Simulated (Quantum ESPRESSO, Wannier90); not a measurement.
Te$_{2}$Mo monolayer, plane waves to Wannier functions

Materials Project entry mp-602; symmetrised, unrelaxed at this level. Computed values, not measurements, from PBEsol: Quantum ESPRESSO (norm-conserving PseudoDojo potentials, cutoff 66 Ry, no spin polarisation, no spin-orbit coupling) on a Γ-centred 12×12×1 mesh, then Wannier90. Density: 12×12×1 mesh, cold smearing 0.01 Ry. The layer is cut from the bulk entry, unrelaxed, and repeats every 17.6 Å along c. Spin-orbit coupling is left out although heavy elements are present.

On the energy scale of pw.x, whose zero is arbitrary, the valence-band maximum lies at 1.75 eV.

Input w.win:

```
num_bands = 9
num_wann = 9
exclude_bands = 1-14,24-41
num_iter = 1000
conv_tol = 1.0e-6
conv_window = 4
write_hr = true
write_u_matrices = true
begin projections
f=-0.1689,0.4542,-0.0744:s
f=0.2633,0.0600,-0.4267:s
f=0.3684,-0.3666,-0.4743:s
f=0.4689,-0.4101,0.0970:s
f=-0.1721,0.4999,-0.0403:s
f=-0.2019,0.4320,-0.3273:s
f=-0.3205,-0.2404,-0.1457:s
f=0.4853,-0.2545,-0.4167:s
f=0.3680,-0.1254,-0.1311:s
end projections
begin unit_cell_cart
ang
    3.5656497917    0.0000000000    0.0000000000
   -1.7828248959    3.0879433006    0.0000000000
    0.0000000000    0.0000000000   17.5793315208
end unit_cell_cart
begin atoms_frac
Te   0.3333333333 -0.3333333333 -0.1018051089
Te   0.3333333333 -0.3333333333  0.1018051089
Mo  -0.3333333333  0.3333333333  0.0000000000
end atoms_frac
mp_grid = 12 12 1
begin kpoints
0.0000000000 0.0000000000 0.0000000000
0.0000000000 0.0833333333 0.0000000000
0.0000000000 0.1666666667 0.0000000000
... (141 more lines: the 12x12x1 mesh through Gamma)
end kpoints
```

Input of pw2wannier90.x that gives the overlap and projection files (equivalent; here they were cut from one run over all bands):

```
&inputpp
  outdir = './out'
  prefix = 'pwscf'
  seedname = 'w'
  write_amn = .true.
  write_mmn = .true.
/
```

Output w.wout (banner and timings cut):

```
                                    ------
                                    SYSTEM
                                    ------

                              Lattice Vectors (Ang)
                    a_1     3.565650   0.000000   0.000000
                    a_2    -1.782825   3.087943   0.000000
                    a_3     0.000000   0.000000  17.579332

                   Unit Cell Volume:     193.55766  (Ang^3)

                        Reciprocal-Space Vectors (Ang^-1)
                    b_1     1.762143   1.017374  -0.000000
                    b_2     0.000000   2.034748   0.000000
                    b_3     0.000000  -0.000000   0.357419

 *----------------------------------------------------------------------------*
 |   Site       Fractional Coordinate          Cartesian Coordinate (Ang)     |
 +----------------------------------------------------------------------------+
 | te   1   0.33333  -0.33333  -0.10181   |    1.78282  -1.02931  -1.78967    |
 | te   2   0.33333  -0.33333   0.10181   |    1.78282  -1.02931   1.78967    |
 | mo   1  -0.33333   0.33333   0.00000   |   -1.78282   1.02931   0.00000    |
 *----------------------------------------------------------------------------*
                                ------------
                                K-POINT GRID
                                ------------

             Grid size = 12 x 12 x  1      Total points =  144

 *---------------------------------- MAIN ------------------------------------*
 |  Number of Wannier Functions               :                 9             |
 |  Number of Objective Wannier Functions     :                 9             |
 |  Number of input Bloch states              :                 9             |
 |  Output verbosity (1=low, 5=high)          :                 1             |
 |  Timing Level (1=low, 5=high)              :                 1             |
 |  Optimisation (0=memory, 3=speed)          :                 3             |
 |  Length Unit                               :               Ang             |
 |  Post-processing setup (write *.nnkp)      :                 F             |
 |  Using Gamma-only branch of algorithms     :                 F             |
 *----------------------------------------------------------------------------*
 *------------------------------- WANNIERISE ---------------------------------*
 |  Total number of iterations                :              1000             |
 |  Number of CG steps before reset           :                 5             |
 |  Trial step length for line search         :             2.000             |
 |  Convergence tolerence                     :         0.100E-05             |
 |  Convergence window                        :                 4             |
 |  Iterations between writing output         :                 1             |
 |  Iterations between backing up to disk     :               100             |
 |  Write r^2_nm to file                      :                 F             |
 |  Write xyz WF centres to file              :                 F             |
 |  Write on-site energies <0n|H|0n> to file  :                 F             |
 |  Use guiding centre to control phases      :                 F             |
 |  Use phases for initial projections        :                 F             |
 *----------------------------------------------------------------------------*
 *-------------------------------- PLOTTING ----------------------------------*
 |  Plotting Hamiltonian in WF basis          :                 T             |
 *----------------------------------------------------------------------------*

       ... (k-mesh section left out)

 Starting a new Wannier90 calculation ...

 Reading overlaps from w.mmn

 Reading projections from w.amn

 *------------------------------- WANNIERISE ---------------------------------*
 +--------------------------------------------------------------------+<-- CONV
 | Iter  Delta Spread     RMS Gradient      Spread (Ang^2)            |<-- CONV
 +--------------------------------------------------------------------+<-- CONV

 ------------------------------------------------------------------------------
 Initial State
  WF centre and spread    1  ( -1.123852,  1.223537, -1.169043 )     4.60958739
  WF centre and spread    2  ( -0.438168,  1.119929,  0.952797 )    57.61006466
  WF centre and spread    3  (  2.028096, -0.607149,  1.064907 )    25.80117504
  WF centre and spread    4  (  2.379461, -1.278222,  1.659921 )     1.75486551
  WF centre and spread    5  ( -1.303987,  1.824485, -0.204171 )     6.15151111
  WF centre and spread    6  ( -0.365968,  2.297883, -0.149255 )    17.08935847
  WF centre and spread    7  ( -1.144266, -1.228472, -1.537259 )     5.02762174
  WF centre and spread    8  (  1.265867,  0.441870,  1.004728 )    39.63827605
  WF centre and spread    9  (  1.650093, -0.597945, -1.691980 )     3.94201234
  Sum of centres and spreads (  2.947277,  3.195917, -0.069355 )   161.62447233

      0     0.162E+03     0.0000000000      161.6244723538  <-- CONV
        O_D=     62.1909381 O_OD=     79.6818496 O_TOT=    161.6244724 <-- SPRD
 ------------------------------------------------------------------------------
      1    -0.247E+01    28.6589262443      159.1525015225  <-- CONV
        O_D=     59.8177912 O_OD=     79.5830256 O_TOT=    159.1525015 <-- SPRD
      2    -0.120E+02    19.2304993902      147.1308300869  <-- CONV
        O_D=     49.0249300 O_OD=     78.3542154 O_TOT=    147.1308301 <-- SPRD
      3    -0.241E+02    11.3700719616      123.0147339811  <-- CONV
        O_D=     29.1552330 O_OD=     74.1078163 O_TOT=    123.0147340 <-- SPRD
      4    -0.281E+01     9.1699296570      120.1999834809  <-- CONV
        O_D=     27.1572232 O_OD=     73.2910756 O_TOT=    120.1999835 <-- SPRD
      5    -0.110E+02     7.5297450639      109.1509990019  <-- CONV
        O_D=     20.7082144 O_OD=     68.6910999 O_TOT=    109.1509990 <-- SPRD
       ... (lines left out)
    100    -0.331E+00     1.8094052015       36.0643169610  <-- CONV
        O_D=      3.0527569 O_OD=     13.2598754 O_TOT=     36.0643170 <-- SPRD
       ... (lines left out)
    200    -0.122E-02     0.9626115943       33.6223334056  <-- CONV
        O_D=      2.7026212 O_OD=     11.1680275 O_TOT=     33.6223334 <-- SPRD
       ... (lines left out)
    300    -0.533E-01     0.4608841939       30.7924845510  <-- CONV
        O_D=      1.4673940 O_OD=      9.5734059 O_TOT=     30.7924846 <-- SPRD
       ... (lines left out)
    367    -0.475E-06     0.0009307605       24.3601209108  <-- CONV
        O_D=      0.4417440 O_OD=      4.1666922 O_TOT=     24.3601209 <-- SPRD
    368    -0.364E-06     0.0007949901       24.3601205465  <-- CONV
        O_D=      0.4417454 O_OD=      4.1666904 O_TOT=     24.3601205 <-- SPRD
    369    -0.288E-06     0.0006846963       24.3601202588  <-- CONV
        O_D=      0.4417455 O_OD=      4.1666901 O_TOT=     24.3601203 <-- SPRD
             <<<     Delta < 1.000E-06  over  4 iterations     >>>
             <<< Wannierisation convergence criteria satisfied >>>
 Final State
  WF centre and spread    1  ( -0.783125,  1.606626, -1.095071 )     2.61838314
  WF centre and spread    2  ( -1.782729, -0.125150,  1.095022 )     2.61834927
  WF centre and spread    3  (  1.783042, -1.029345,  2.314215 )     2.06606061
  WF centre and spread    4  (  2.565602, -1.481479,  1.094781 )     2.61829412
  WF centre and spread    5  ( -1.782617,  3.087906, -0.000001 )     4.51797405
  WF centre and spread    6  (  0.000070,  2.962792, -1.095020 )     2.61835005
  WF centre and spread    7  ( -0.999947, -1.481427, -1.094881 )     2.61829680
  WF centre and spread    8  (  2.782425,  1.606679,  1.095173 )     2.61836488
  WF centre and spread    9  (  1.782930, -1.029343, -2.314217 )     2.06604730
  Sum of centres and spreads (  3.565650,  4.117259,  0.000000 )    24.36012021

         Spreads (Ang^2)       Omega I      =    19.751684678
        ================       Omega D      =     0.441745450
                               Omega OD     =     4.166690131
    Final Spread (Ang^2)       Omega Total  =    24.360120259
```
